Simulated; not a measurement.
## RbSb4F13: Electric field gradients

The cell is a COD entry, ions relaxed with PBE at fixed cell.

```cif
data_RbSb4F13
_symmetry_space_group_name_H-M 'I4/m'
_symmetry_Int_Tables_number 87
_cell_length_a 9.6350
_cell_length_b 9.6350
_cell_length_c 6.5630
_cell_angle_alpha 90.000
_cell_angle_beta 90.000
_cell_angle_gamma 90.000
loop_
_atom_site_label
_atom_site_type_symbol
_atom_site_symmetry_multiplicity
_atom_site_Wyckoff_symbol
_atom_site_fract_x
_atom_site_fract_y
_atom_site_fract_z
Rb Rb 2 b 0.0000 0.0000 0.5000
Sb Sb 8 h 0.2771 0.9937 0.0000
F6 F 2 a 0.0000 0.0000 0.0000
F7 F 8 h 0.3766 0.9386 0.5000
F11 F 16 i 0.1126 0.7918 0.7780
```

One atom of each set is listed; the run and its k-mesh use a cell of 18 atoms with edges of 7.56, 7.56, 7.56 Å.

Level of theory: DFT, PBE, plane waves and PAW, scalar-relativistic, 420 eV cutoff, Γ-centred 5×5×5 k-points, Fermi–Dirac smearing 0.02 eV.

C_Q = eQV_zz/h, which is 24.18 MHz for Q = 1 b and V_zz = 10²¹ V/m²; η = (V_xx − V_yy)/V_zz.

Rb-87: I = 3/2, Q = 133.5 mb; ¹²³Sb: I = 7/2, Q = -692.0 mb. Quadrupole moments are those of Pyykkö's year-2017 table.

```tsv
site	atoms	first shell	V_xx, V_yy, V_zz (10²¹ V/m²)	η	C_Q (MHz)
Rb	1	14 F at 2.92–3.68 Å	1.10, 1.10, -2.19	0.00	-7.07
Sb	4	3 F at 1.97–2.00 Å	13.40, 18.31, -31.7	0.15	531
F6	1	4 Sb at 2.67 Å; also 2 Rb at 3.28 Å	3.79, 3.79, -7.58	0.00	–
F7	4	1 Sb at 2.00 Å	-4.10, -6.51, 10.60	0.23	–
F11	8	1 Sb at 1.97 Å; also 1 Sb at 2.90 Å, 1 Rb at 2.92 Å	-4.34, -7.35, 11.69	0.26	–
```

An axis of threefold or higher order runs through Rb and F6, so V_zz lies along it and η is zero. At F7 and F11 V_zz points along its bond to Sb (within 1°) in each case. At Sb V_zz stands upright on the plane through its three neighbours (within 1°).

F has no stable isotope with a ground-state quadrupole moment in the table, so no C_Q is given.

Without spin–orbit coupling (the program notes it for Rb and Sb) the gradients can shift by some per cent, and by up to a factor of two, as the program warns. With these PAW files V_zz is typically within 2 to 3 % of all-electron values, but misses above 10 % occur on Sb. The database positions were far from equilibrium, so the relaxed structure may not be the compound's real one.

The relaxation (7 steps) took 1.9 min of wall time (1.9 min of CPU time) and 0.93 GiB at its peak, on 1 thread of Intel Xeon 6975P-C (Granite Rapids) (x86_64; 32 cores open to the job, memory cap 3.0 GiB, no GPU), a shared host with a load of 0.2 a core.
